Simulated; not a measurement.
A short materials screen. A film clamped on a beam works by its effective transverse coefficient e₃₁,f, which adds the part that comes from the free strain along the normal.

The yardstick is ZnO. c-oriented films; the sign of axis 3 is chosen so that e₃₃ is positive. Field 10 V/μm.

Computed with a plane-wave PAW program. e₃₁, e₃₃, C₁₃, C₃₃: r²SCAN, relaxed-ion tensors by finite strain, axis 3 along c; ε₃₃: r²SCAN, linear response at fixed cell.

Started from generated or typed cells, with no claim that the phase is known: 6H-BN. Runs started from generated or typed cells of the structure named: ZnO. Over 15 meV/atom above the lowest phase of their formula at hand: 6H-BN (65 meV/atom above layered rhombohedral BN by r²SCAN without a dispersion term, which can shift this gap by as much as its own size). Spin–orbit coupling is left out unless named.

Working rules: e₃₁,f = e₃₁ − e₃₃ C₁₃/C₃₃; d₃₃,f = e₃₃/C₃₃; stress = |e₃₁,f| × field; figure = e₃₁,f²/(ε₀ε₃₃) = e₃₁,f²/(0.008854 ε₃₃) in GPa.

```csv
crystal,e₃₁ (C/m²),e₃₃ (C/m²),C₁₃ (GPa),C₃₃ (GPa),ε₃₃ (static)
LiNbO3,0.42,1.73,69,241,24.3
LiTaO3 (R3c),0.02,1.69,85,285,33.9
"ZnO (wurtzite), reference",−0.64,1.27,113,221,9.66
6H-BN,−0.52,1.15,73,1032,7.04
```

Which rows meet all of these limits: ε₃₃ below 17, harvesting figure above 3.3 GPa? Of those, which is best by harvesting figure?

The worked columns:

| crystal | e₃₁,f (C/m²) | d₃₃,f (pm/V) | film stress (MPa) | harvesting figure (GPa) |
|---|---|---|---|---|
| LiNbO3 | −0.075 | 7.2 | 0.75 | 0.026 |
| LiTaO3 (R3c) | −0.484 | 5.9 | 4.8 | 0.78 |
| ZnO (wurtzite), reference | −1.289 | 5.7 | 13 | 19 |
| 6H-BN | −0.601 | 1.1 | 6.0 | 5.8 |

LiNbO3 fails on ε₃₃ (24.3) and harvesting figure (0.026); LiTaO3 fails on ε₃₃ (33.9) and harvesting figure (0.78). Left: ZnO (19 ± 4.5), 6H-BN (5.8 ± 1.5). ZnO leads. The ± follows from allowances picked for this note (e₃₁ 12 %, e₃₃ 12 %, C₁₃ 5 %, C₃₃ 5 %, ε₃₃ 8 %, 12 % for the model), carried to first order and added in quadrature; rows tie if closer than their two ± added in quadrature.

Arithmetic for ZnO:

1. e₃₁,f = −0.64 − 1.27 × 113/221 = −1.289 C/m²
2. d₃₃,f = 1000 × 1.27/221 = 5.7 pm/V
3. film stress: |−1.289| × 10 = 13 MPa
4. harvesting figure: (−1.289)²/(0.008854 × 9.66) = 19 GPa

Single-domain 0 K values; domain walls add much in ferroelectric films. Where several phases of a formula are at hand, those over 0.1 eV/atom above the lowest were not drawn (by r²SCAN where it compared them, else by the largest value; a layered or molecular lowest phase counts only with a dispersion term); other phases could lie lower still. Values belong to the structures named, which need not be the stable ones; other polymorphs differ. The rows are a sample and no shortlist: familiar crystals first, some related and some not, whatever their agreement with measurement; tables with many equal figures were not kept. Limits of the draw: polar uniaxial crystals, |e₃₃| over 0.1 C/m², ε₃₃ under 300; no unfamiliar magnets, and cubic perovskites only if shown or known to be stable. As a rule kept out of such tables: 4f compounds, open-shell compounds run without a Hubbard term, cells found unstable in the tests at hand, cells close to a higher symmetry, and runs set to a pressure or over 12 % in volume from the crystal's fullest run.
